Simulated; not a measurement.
A starting guess for Be2Ru:

```xyz
6
Lattice="0.0000 3.0175 3.0175 3.0175 0.0000 3.0175 3.0175 3.0175 0.0000" Properties=species:S:1:pos:R:3 pbc="T T T"
Be     3.7719     3.7719     3.7719
Be     3.7719     2.2631     2.2631
Be     2.2631     3.7719     2.2631
Be     2.2631     2.2631     3.7719
Ru     1.5088     1.5088     1.5088
Ru     0.0000     0.0000     0.0000
```

Question: What pressure does PBE in a plane-wave PAW code find here?

Answer: 9.8 GPa.

Question: Cell and atoms are relaxed under the start's symmetry. What changes?

Answer: The volume grows by 4.4 % and the energy changes by -12 meV/atom; space group Fd-3m. Structure at the end of this first relaxation, on a coarse k-mesh:
```xyz
6
Lattice="0.0000 3.0610 3.0610 3.0610 0.0000 3.0610 3.0610 3.0610 0.0000" Properties=species:S:1:pos:R:3 pbc="T T T"
Be     3.8263     3.8263     3.8263
Be     3.8263     2.2958     2.2958
Be     2.2958     3.8263     2.2958
Be     2.2958     2.2958     3.8263
Ru     1.5305     1.5305     1.5305
Ru     0.0000     0.0000     0.0000
```

The cell is a constructed one: a structure type filled with these elements; neither database checked (COD, Materials Project) lists it. Whether it is the stable phase at ambient conditions was not checked. The PBE relaxation kept the symmetry of its start; its stability against distortions is not shown here. The run is not spin-polarised.

Potentials: the earlier of the program's two PAW sets.
